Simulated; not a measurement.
## Does relaxation matter for the field gradients of SiC with Sr replacing Si?

Start: a supercell of SiC (space group P6_3mc) built from an entry of the Crystallography Open Database (COD) (the entry's cell lengths or inner coordinates differ somewhat from later room-temperature determinations), with all atoms left at the host's positions.

```cif
data_SrSi23C24
_symmetry_space_group_name_H-M 'P3m1'
_symmetry_Int_Tables_number 156
_cell_length_a 6.1900
_cell_length_b 6.1900
_cell_length_c 15.1700
_cell_angle_alpha 90.000
_cell_angle_beta 90.000
_cell_angle_gamma 120.000
loop_
_atom_site_label
_atom_site_type_symbol
_atom_site_symmetry_multiplicity
_atom_site_Wyckoff_symbol
_atom_site_fract_x
_atom_site_fract_y
_atom_site_fract_z
Si1 Si 3 d 0.8333 0.6667 0.1250
Si3 Si 1 b 0.3333 0.6667 0.1250
Si5 Si 3 d 0.8333 0.6667 0.6250
Si7 Si 1 b 0.3333 0.6667 0.6250
Sr Sr 1 a 0.0000 0.0000 0.2917
Si10 Si 3 d 0.0000 0.5000 0.2917
Si13 Si 3 d 0.1667 0.8333 0.7917
Si16 Si 1 c 0.6667 0.3333 0.7917
Si17 Si 1 a 0.0000 0.0000 0.9583
Si18 Si 3 d 0.0000 0.5000 0.9583
Si21 Si 3 d 0.1667 0.8333 0.4583
Si24 Si 1 c 0.6667 0.3333 0.4583
C25 C 3 d 0.8333 0.6667 0.0000
C27 C 1 b 0.3333 0.6667 0.0000
C29 C 3 d 0.8333 0.6667 0.5000
C31 C 1 b 0.3333 0.6667 0.5000
C33 C 1 a 0.0000 0.0000 0.1667
C34 C 3 d 0.0000 0.5000 0.1667
C37 C 3 d 0.1667 0.8333 0.6667
C40 C 1 c 0.6667 0.3333 0.6667
C41 C 1 a 0.0000 0.0000 0.8333
C42 C 3 d 0.0000 0.5000 0.8333
C45 C 3 d 0.1667 0.8333 0.3333
C48 C 1 c 0.6667 0.3333 0.3333
```

One atom of each set is listed.

All values are calculated (DFT, PBE, plane waves and PAW, scalar-relativistic, 420 eV cutoff, Γ-centred 4×4×2 k-points, Fermi–Dirac smearing 0.01 eV, cell charge -2), not measured.

The largest force at the start is 11 eV/Å. Relaxing the ions at fixed cell moves them by 0.800 Å at most (atom 33, C) and 0.160 Å rms.

```csv
site,moved (Å),first shell before,first shell after,V_zz before (10²¹ V/m²),η before
Si1,0.132,4 C at 1.90 Å,4 C at 1.85–1.92 Å,-0.67,0.41
Sr,0.343,4 C at 1.90 Å,4 C at 2.26–2.35 Å,-8.14,0.00
Si10,0.124,4 C at 1.90 Å,4 C at 1.82–1.99 Å,0.93,0.66
Si13,0.040,4 C at 1.90 Å,4 C at 1.87–1.89 Å,-0.054,0.04
Si16,0.001,4 C at 1.90 Å,4 C at 1.87–1.89 Å,0.029,0.00
Si21,0.058,4 C at 1.90 Å,4 C at 1.79–1.91 Å,0.69,0.99
C25,0.139,4 Si at 1.90 Å,4 Si at 1.84–1.90 Å,-0.20,0.34
C33,0.800,"3 Si at 1.90 Å, 1 Sr at 1.90 Å",4 Si at 1.85–2.11 Å; also 1 Sr at 2.35 Å,-0.94,0.00
C34,0.021,4 Si at 1.90 Å,4 Si at 1.90–1.99 Å,0.073,0.96
C42,0.039,4 Si at 1.90 Å,4 Si at 1.86–1.89 Å,-0.12,0.02
C45,0.231,"3 Si at 1.90 Å, 1 Sr at 1.90 Å","3 Si at 1.79–1.82 Å, 1 Sr at 2.26 Å",-0.74,0.48
```

(1) How do the gradients change?

## Answers

(1) 

| site | V_zz after | η after | change of V_zz |
| --- | --- | --- | --- |
| Si1 | 1.18 | 0.56 | – |
| Sr | -13.99 | 0.00 | -5.85 |
| Si10 | 4.39 | 0.23 | +3.46 |
| Si13 | -0.86 | 0.40 | – |
| Si16 | -0.34 | 0.00 | -0.37 |
| Si21 | -2.52 | 0.39 | – |
| C25 | -0.97 | 0.43 | -0.77 |
| C33 | -2.15 | 0.00 | -1.21 |
| C34 | -0.39 | 0.08 | – |
| C42 | -0.50 | 0.27 | -0.38 |
| C45 | -2.66 | 0.06 | -1.92 |

The largest change of V_zz along a kept axis is on Sr, from -8.14 to -13.99. In per cent, |V_zz| changes by +72 on Sr (all sites that start above 2). Where |V_zz| stays above 0.1 and the axes keep their order, η moves most on C45, from 0.48 to 0.06. On Si10, C25, C29 (not all in the table) V_xx and V_yy change places (or their axes turn by over 50°), so the two values of η hide a larger change. V_zz changes sign on Si16 (same axis), C31 (same axis), C40 (same axis) (not all in the table). On Si21, Si1, C34, Si13 the largest principal value lies along another axis in the second run, so the two V_zz can't be compared directly. The table leaves out 13 of the 24 sites, with |V_zz| up to 2.57; their tensors move by 1.85 at most along any direction. The statements above cover all sites. The electronic state changes along with the positions (a gap opens), so the changes aren't those of geometry alone. The host's own positions weren't relaxed first, so part of the change far from the defect can be the host's relaxation.

The defect repeats with the cell of 48 atoms, so it feels its images: sites between two images don't show the values beside a lone defect, and zeros or small values of η there can come from the images' arrangement. C and Si carry a gradient in the pure host already, so the values there aren't the defect's effect alone. A uniform background compensates the cell's charge. Without spin–orbit coupling (the program notes it for Sr) the gradients can shift by some per cent, and by up to a factor of two, as the program warns.
Before: The run isn't spin-polarised, and a state with spin may lie lower. The defect cell has no gap above 0.1 eV on its mesh, so the values can hang on the smearing and the k-mesh. The cell keeps the host's lattice, where the PBE pressure is 5 GPa (in a charged cell this depends on the convention for the mean potential). The neighbours have not yet relaxed around the defect (largest force 11 eV/Å), so the values at and beside it are those of a strained start, not of the defect in a real crystal.
After: The relaxation keeps the site symmetry 3m of the start, so the impurity can move only along its axis; a start off the site could end lower. With a gap of 0.3 eV on this mesh, small gradients can still move by 0.1 × 10²¹ V/m² or more as the k-mesh gets denser.

Of two timed runs behind this (inputs of 48 atoms), the shorter took 1.8 min of wall time and the longer 7.4 min, on one thread of Arm Neoverse V2. Launch command: `dft run input.yaml --threads 1 --pin off --max-ram 3072MiB --backend cpu --events-out ev --progress --plain --runs-dir out`. The machines were shared, so the times are rough. The program was a development build.
